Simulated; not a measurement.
Nb$_{2}$InC (space group P6_3/mmc)

```
Nb2InC
1.0
    3.14047     0.00000     0.00000
   -1.57024     2.71973     0.00000
    0.00000     0.00000    14.20404
Nb In C
4 2 2
Direct
  0.66667   0.33333   0.91699
  0.33333   0.66667   0.08301
  0.33333   0.66667   0.41699
  0.66667   0.33333   0.58301
  0.66667   0.33333   0.25000
  0.33333   0.66667   0.75000
  0.00000   0.00000   0.00000
  0.00000   0.00000   0.50000
```

The slice is a (0001) plane (indices of the conventional cell) through the point (0.667, 0.333, 0.250) (fractional), spanned by u = [110] and v = [1 -1 0] in vectors of this cell: u (3.14 Å) and v (5.44 Å, at 90° to u). It covers one period; positions are fractions (u, v).

Method: LDA (plane waves to 420 eV, PAW, scalar-relativistic). k mesh 17×17×4. Inside the PAW spheres the values are not all-electron values, and peaks at nuclei hang on which shells count as valence. Nb2InC is run without spin polarisation. Nb2InC was relaxed with its symmetry unable to fall. This structure of Nb2InC comes from the Materials Project and wasn't matched to a measured cell, so whether it has been observed is unchecked.

Problem. Sketch the electrostatic potential energy of an electron, from the cell's mean on this plane as a map.

Solution. 
```
|xxxxxxxx00226688662200xxxxxx|
|xxxxxxxx00447788774400xxxxxx|
|xxxxxx001166889988661100xxxx|
|0000001155779999997755110000|
|2222446677888899888877664422|
|7777777777777777777777777777|
|9999887766442211224466778899|
|9999885511000000000011558899|
|9988661100xxxxxxxxxx00116688|
|88774400xxxxxxxxxxxxxx004477|
|88662200xxxxxxxxxxxxxx002266|
|776611xxxxxxxxxxxxxxxxxx1166|
|88662200xxxxxxxxxxxxxx002266|
|88774400xxxxxxxxxxxxxx004477|
|9988661100xxxxxxxxxx00116688|
|9999775511000000000011557799|
|9988887766442222224466778888|
|7777777777777777777777777777|
|1122446677889999998877664422|
|0000001155889999998855110000|
|xxxxxx001166889988661100xxxx|
|xxxxxxxx00447788774400xxxxxx|
|xxxxxxxx00226688662200xxxxxx|
|xxxxxxxxxx1166776611xxxxxxxx|
```
Scale: ten equal steps from 3.00 (start of '0') to 11.89 (end of '9'), in the order '0123456789'. Values: electrostatic potential energy of an electron, from the cell's mean, in eV. The map has 14 points along u (two characters each, u = 0 at the left) and 24 along v (v = 0 in the bottom row). Points within 0.9 Å of a nucleus are blanked (x), as the pseudised field means little there. Values under 3 eV are set to 3. The zero, the cell's mean, hangs on the PAW cores.
